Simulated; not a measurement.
## NMR crystallography of TiO2 with La replacing Ti: given against relaxed positions

Start: a supercell of TiO2 (rutile type, P4_2/mnm) built from a structure deposited in the COD, with all atoms left at the host's positions.

```yaml
crystal:
  lattice:
    - [4.59220, 4.59220, 0.00000]
    - [-4.59220, 4.59220, 0.00000]
    - [0.00000, 0.00000, 8.87220]
  atoms:
    - { symbol: La, position: [0.00000, 0.00000, 0.00000] }
    - { symbol: Ti, position: [0.00000, 0.00000, 0.33333] }
    - { symbol: Ti, position: [0.00000, 0.00000, 0.66667] }
    - { symbol: Ti, position: [0.50000, 0.50000, 0.00000] }
    - { symbol: Ti, position: [0.50000, 0.50000, 0.33333] }
    - { symbol: Ti, position: [0.50000, 0.50000, 0.66667] }
    - { symbol: Ti, position: [0.50000, 0.00000, 0.16667] }
    - { symbol: Ti, position: [0.50000, 0.00000, 0.50000] }
    - { symbol: Ti, position: [0.50000, 0.00000, 0.83333] }
    - { symbol: Ti, position: [0.00000, 0.50000, 0.16667] }
    - { symbol: Ti, position: [0.00000, 0.50000, 0.50000] }
    - { symbol: Ti, position: [0.00000, 0.50000, 0.83333] }
    - { symbol: O, position: [0.30496, 0.00000, 0.00000] }
    - { symbol: O, position: [0.30496, 0.00000, 0.33333] }
    - { symbol: O, position: [0.30496, 0.00000, 0.66667] }
    - { symbol: O, position: [0.80496, 0.50000, 0.00000] }
    - { symbol: O, position: [0.80496, 0.50000, 0.33333] }
    - { symbol: O, position: [0.80496, 0.50000, 0.66667] }
    - { symbol: O, position: [0.50000, 0.30496, 0.16667] }
    - { symbol: O, position: [0.50000, 0.30496, 0.50000] }
    - { symbol: O, position: [0.50000, 0.30496, 0.83333] }
    - { symbol: O, position: [0.00000, 0.80496, 0.16667] }
    - { symbol: O, position: [0.00000, 0.80496, 0.50000] }
    - { symbol: O, position: [0.00000, 0.80496, 0.83333] }
    - { symbol: O, position: [0.69504, 0.00000, 0.00000] }
    - { symbol: O, position: [0.69504, 0.00000, 0.33333] }
    - { symbol: O, position: [0.69504, 0.00000, 0.66667] }
    - { symbol: O, position: [0.19504, 0.50000, 0.00000] }
    - { symbol: O, position: [0.19504, 0.50000, 0.33333] }
    - { symbol: O, position: [0.19504, 0.50000, 0.66667] }
    - { symbol: O, position: [0.50000, 0.69504, 0.16667] }
    - { symbol: O, position: [0.50000, 0.69504, 0.50000] }
    - { symbol: O, position: [0.50000, 0.69504, 0.83333] }
    - { symbol: O, position: [0.00000, 0.19504, 0.16667] }
    - { symbol: O, position: [0.00000, 0.19504, 0.50000] }
    - { symbol: O, position: [0.00000, 0.19504, 0.83333] }
```

Atom numbers follow the list; atoms alike are taken as one site, whose name carries the number of the first.

Level of theory: DFT, PBE, plane waves and PAW, scalar-relativistic, 420 eV cutoff, Γ-centred 3×3×2 k-points, Fermi–Dirac smearing 0.01 eV, cell charge -1.

The largest force at the start is 8.6 eV/Å. Relaxing the ions at fixed cell moves them by 0.344 Å at most (atom 22, O) and 0.125 Å rms.

```
site  atom  moved (Å)                   first shell before               first shell after  V_zz before (10²¹ V/m²)  η before
  La     1      0.000                   6 O at 1.95–1.98 Å              6 O at 2.13–2.28 Å                    -4.42      0.83
 Ti2     2      0.089                   6 O at 1.95–1.98 Å              6 O at 1.87–1.98 Å                    -3.48      0.92
 Ti4     4      0.000                   6 O at 1.95–1.98 Å              6 O at 1.94–1.99 Å                    -2.01      0.26
 Ti5     5      0.013                   6 O at 1.95–1.98 Å              6 O at 1.94–1.96 Å                    -2.02      0.18
 Ti7     7      0.031                   6 O at 1.95–1.98 Å              6 O at 1.88–1.98 Å                    -3.34      0.70
 Ti8     8      0.000                   6 O at 1.95–1.98 Å              6 O at 1.93–1.97 Å                    -2.70      0.38
Ti10    10      0.043                   6 O at 1.95–1.98 Å              6 O at 1.87–1.98 Å                    -2.68      0.42
Ti11    11      0.000                   6 O at 1.95–1.98 Å              6 O at 1.94–1.95 Å                    -2.01      0.29
 O13    13      0.150       2 Ti at 1.95 Å, 1 La at 1.98 Å  2 Ti at 1.88 Å, 1 La at 2.13 Å                    -1.83      0.12
 O16    16      0.012                  3 Ti at 1.95–1.98 Å             3 Ti at 1.97–1.99 Å                     2.48      0.92
 O19    19      0.006                  3 Ti at 1.95–1.98 Å             3 Ti at 1.94–1.98 Å                    -2.34      0.96
 O22    22      0.344  2 Ti at 1.95–1.98 Å, 1 La at 1.95 Å  2 Ti at 1.87 Å, 1 La at 2.28 Å                     3.01      0.67
 O23    23      0.032                  3 Ti at 1.95–1.98 Å             3 Ti at 1.90–1.95 Å                     1.99      0.82
```

Q: What are V_zz and η after the relaxation?

A: 

```
site  atom  V_zz after  η after  change of V_zz
  La     1        20.6     0.45               –
 Ti2     2        5.94     0.67               –
 Ti4     4       -2.68     0.72           -0.67
 Ti5     5        1.81     0.20               –
 Ti7     7       -5.07     0.41           -1.73
 Ti8     8       -2.29     0.54           +0.41
Ti10    10       -5.64     0.71               –
Ti11    11        0.89     0.83               –
 O13    13        2.25     0.94               –
 O16    16        2.05     0.49           -0.43
 O19    19        2.41     0.86               –
 O22    22        2.10     0.32           -0.91
 O23    23        2.74     0.42           +0.75
```

The largest change of V_zz along a kept axis is on Ti7, from -3.34 to -5.07. The whole tensor moves most on La, by 20.23 along its most changed direction. In per cent, |V_zz| changes by -15 to +52 on Ti, -30 to +38 on O (all sites that start above 0.5, bar those whose gradient vanishes or changes sign or whose main axis turns by over 40°). Where |V_zz| stays above 0.1 and the axes keep their order, η moves most on Ti4, from 0.26 to 0.72. On O22, O23 V_xx and V_yy change places (or their axes turn by over 50°), so the two values of η hide a larger change. On La, Ti2, Ti10, O19, Ti5, Ti11, O13 the largest principal value lies along another axis in the second run, so the two V_zz can't be compared directly. The table leaves out 3 of the 16 sites, with |V_zz| up to 3.63; their tensors move by 0.90 at most along any direction. The statements above cover all sites. The host's own positions weren't relaxed first, so part of the change far from the defect can be the host's relaxation.

The defect repeats with the cell of 36 atoms, so it feels its images: sites between two images don't show the values beside a lone defect, and zeros or small values of η there can come from the images' arrangement. O and Ti carry a gradient in the pure host already, so the values there aren't the defect's effect alone. A uniform background compensates the cell's charge.
Before: Without spin–orbit coupling (the program notes it for La) the gradients can shift by some per cent, and by up to a factor of two, as the program warns. The cell keeps the host's lattice, where the PBE pressure is 19 GPa (in a charged cell this depends on the convention for the mean potential). The neighbours have not yet relaxed around the defect (largest force 8.6 eV/Å), so the values at and beside it are those of a strained start, not of the defect in a real crystal.
After: The relaxation keeps the site symmetry mmm of the start, so the impurity can't leave its site; a start off the site could end lower. Without spin–orbit coupling (the program notes it for La) the gradients can shift by some per cent, and by up to a factor of two, as the program warns. The cell keeps the host's lattice, where the PBE pressure is 16 GPa (in a charged cell this depends on the convention for the mean potential).

Of two timed runs behind this (inputs of 36 atoms), the shorter needed 69 s of wall time and the longer 5.2 min, on one thread of Arm Neoverse V2. Launch command: `dft run input.yaml --threads 1 --pin off --max-ram 3072MiB --backend cpu --events-out ev --progress --plain --runs-dir out`. The machines were shared, so the times are rough. The program was a development build.
